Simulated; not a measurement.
Consider the following.

Mn$_{4}$N:
```xyz
5
Lattice="3.6857 0.0000 0.0000 0.0000 3.6857 0.0000 0.0000 0.0000 3.6857" Properties=species:S:1:pos:R:3 pbc="T T T"
Mn     0.0000     0.0000     0.0000
Mn     1.8428     1.8428     0.0000
Mn     0.0000     1.8428     1.8428
Mn     1.8428     0.0000     1.8428
N      1.8428     1.8428     1.8428
```
The run is spin-polarised; directions of the spins, atom by atom: ↑ ↓ ↓ ↓ 0.

This is the PBEsol-relaxed structure.

Q: All from PBEsol in a plane-wave PAW code, unless another level is named. Give the electronic character.

A: metallic (no gap).

Q: What about the density of states at the Fermi level?

A: 1.1 states/eV per atom (mean over ±0.08 eV).

Q: What about the formation energy from the elements (no fitted shifts)?

A: -0.20 eV/atom.

Space group Pm-3m. The workflow started from a Materials Project entry (that database holds measured and hypothetical structures alike); the Crystallography Open Database copy checked does not list it. Its standing as an ambient phase is unchecked. Symmetry was held in the PBEsol relaxation, as lowered by the spin order; whether a distortion lowers the energy is not shown. Magnetic state: ferrimagnetic, chosen from 5 collinear starts compared on coarse meshes (ties went to the first, and starts can fall back to one state), not a proven ground state. The volume lies well below the measured one of this phase: another minimum, or an error of the functional. No Hubbard U is applied. The references are the lowest solids computed at this level, not always the standard phases (solids in place of the gases).

Potentials: the earlier of the program's two PAW sets. The files were generated under PBE; for other functionals the program regenerates the frozen cores, and for LDA and PBEsol the local potential too.
